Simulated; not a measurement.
KH: what symmetry allows forces and stress to be

```
CELL_PARAMETERS angstrom
-0.02012 2.78137 2.95237
2.78137 -0.02012 2.95237
2.76125 2.76125 0.00000
ATOMIC_POSITIONS crystal
K 0.04386 0.04386 0.95614
H 0.45614 0.45614 0.54386
```

Computed with DFT PBE, scalar-relativistic, plane waves, PAW.

Plane waves to 420 eV, a k mesh through Γ of 8×8×8 on the computed 2-atom cell and Gaussian smearing (0.02 eV); no spin polarisation.

This distorted cell has space group Imm2, with 4 operations.

Without a calculation: in which directions can each atom feel a force?

A force must be left unchanged by every operation that keeps its atom in place, so it lies in the space that those operations leave fixed. Atoms that the group maps onto each other feel forces of one size.
```
atom site symmetry operations at the site equivalent to atom allowed force (Cartesian)
  K1            mm2                       4                   1   along (0.00, 0.00, 1.00)
  H2            mm2                       4                   2   along (0.00, 0.00, 1.00)
```

That leaves 2 independent force components of 6, tied by 1 condition that the forces sum to zero, so 1 remains. A relaxation in this cell that keeps the symmetry moves the atoms in these directions alone.

And the stress tensor?

It must be invariant under the point group, which leaves 3 independent components: yz, xz vanish; xx = yy.

Do the computed values obey this?

Yes. Forces (eV/Å):
```
K1   0.000  0.000 -0.406
H2   0.000  0.000  0.406
```

Stress (GPa, compression positive, xx yy zz yz xz xy): 0.27 0.27 2.71 0.00 0.00 0.16. The program imposes the same operations on density, forces and stress, so this confirms the analysis and is no independent test of the calculation.

Cost: the PBE single point behind this (2 atoms in its input) took 5.7 s of wall time on one thread (processor not recorded). The program was a development build.
